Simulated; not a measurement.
The cell whose phonons are given is a generated cell of Nb: the first start was made by placing the elements on the sites of a structure type, and the end was not matched to a known phase here, so it may be hypothetical. Known forms of Nb include space group No. 229.

Phonons of a relaxed structure of Nb by density-functional perturbation theory (low response-accuracy setting, no LO–TO term) at Γ and zone-boundary points with q components 0 or ½ of the primitive reciprocal vectors. The numbers are results of PBE (plane waves to 420 eV, PAW, scalar-relativistic), not measurements. Γ-centred k-mesh 10×10×18, Fermi–Dirac smearing 0.05 eV. The values are rounded to 5 cm⁻¹; in metals and narrow-gap cells they move by 10 % and more with mesh and smearing.

```
CELL_PARAMETERS angstrom
      5.42540     0.00000     0.00000
      0.00000     4.84165     0.00000
      0.00000     0.00000     2.79851
ATOMIC_POSITIONS crystal
  Nb 0.63187 0.75000 0.64575
  Nb 0.86813 0.25000 0.14575
  Nb 0.13187 0.75000 0.85425
  Nb 0.36813 0.25000 0.35425
```

Space group Pnma (No. 62).

| q | wavenumbers (cm⁻¹; i marks imaginary) |
|---|---|
| Γ | 0 (×3), 70, 85, 125, 130, 140, 165, 205, 215 (×2) |
| X (½, 0, 0) | 40 (×2), 60 (×2), 120 (×2), 145 (×2), 185 (×2), 200 (×2) |
| Y (0, ½, 0) | 75 (×4), 105 (×2), 150 (×2), 155 (×2), 205 (×2) |
| S (½, ½, 0) | 80 (×4), 115 (×4), 185 (×4) |

No instability shows at these points (nothing beyond 15i cm⁻¹, the threshold used here). Other wavevectors were not sampled, so this does not prove stability.

No spin polarisation in the result.
